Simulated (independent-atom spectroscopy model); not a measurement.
Model calculation of the angle-resolved photoelectron peak ratio of a uniform film on a substrate, with effective attenuation lengths from TPP-2M inelastic mean free paths (nominal band gaps) corrected for elastic scattering by the single-scattering albedo, Dirac-Hartree-Slater cross sections, magic-angle geometry in the dipole approximation. Angles are from the surface normal. Film Ni (8.48 g/cm³) on Si (2.33 g/cm³), photon energy 1486.7 eV, peaks Ni 2p3/2 (film) and Si 2s (substrate).

Attenuation lengths: 0.839 nm for the film peak in the film, 1.58 nm for the substrate peak in the film and 2.75 nm in the substrate.

Problem. The model is R = R∞·[1 − exp(−d/(L_f cos θ))]/exp(−d/(L_s cos θ)), with L_f and L_s the lengths of the film and substrate peaks in the film, and R∞ = 7.881 the ratio of the two bulk signals. How thick is the film?

| emission angle (°) | film/substrate ratio |
| --- | --- |
| 0 | 5.88 |
| 10 | 5.97 |
| 20 | 6.28 |
| 30 | 6.86 |
| 40 | 7.84 |
| 45 | 8.56 |
| 50 | 9.53 |
| 55 | 10.9 |

Solution. d = 0.60 nm. At normal emission 1 − exp(−d/L_f) = 0.511 and exp(−d/L_s) = 0.685, which gives R ≈ 5.88.
